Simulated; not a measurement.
# Property card for IrPtN₂

IrPtN$_{2}$:
```xyz
4
Lattice="1.4633 0.8448 6.2114 -1.4633 0.8448 6.2114 0.0000 -1.6896 6.2114" Properties=species:S:1:pos:R:3 pbc="T T T"
Ir     0.0000     0.0000     9.3171
Pt     0.0000     0.0000     0.0000
N      0.0000     0.0000    16.6769
N      0.0000     0.0000     1.9574
```

Space group R-3m (No. 166); conventional cell a = 2.927 Å, b = 2.927 Å, c = 18.634 Å, α = 90.00°, β = 90.00°, γ = 120.00°.

Method: DFT-PBEsol with PAW potentials. The cell and atoms are relaxed at this level. Other levels are named where they apply.

**Cell and energy**

```json
{
 "volume_per_atom": "11.52 Å³",
 "density": "14.97 g/cm³",
 "Formation energy from the elements (no fitted shifts)": "0.51 eV/atom"
}
```

**Electronic structure**

```json
{
  "electronic_character": "metallic (no gap)",
  "Density of states at the Fermi level": "0.84 states/eV per atom (mean over ±0.08 eV)"
}
```

**Magnetism**

```json
{
 "magnetic_order": "non-magnetic (starting moments vanished)"
}
```

**Mechanics**

```json
{
 "Bulk modulus (Birch–Murnaghan fit)": "221 GPa",
 "Pressure derivative B′": "3.4"
}
```

**Phonons**

```json
{
  "highest_zone_centre_frequency": "724 cm^-1",
  "zone_centre_stability": "no imaginary mode at Γ"
}
```

The start of the workflow was typed in or built on a structure type; neither database checked (COD, Materials Project) lists it. Its standing as an ambient phase is unchecked. The cell was relaxed with PBEsol under the symmetry of its start. The workflow began spin-polarised and lost its moments. Its formation energy is positive at this level, so the cell may be metastable or incomplete. As this level gives no gap, phonon frequencies hold no LO–TO term and depend on the k-mesh and smearing (Fermi–Dirac, 0.1 eV here). The references are the lowest solids computed at this level, not always the standard phases (solids in place of the gases). Spin–orbit coupling is left out wherever it is not named.

Potentials: the later of the program's two PAW sets.
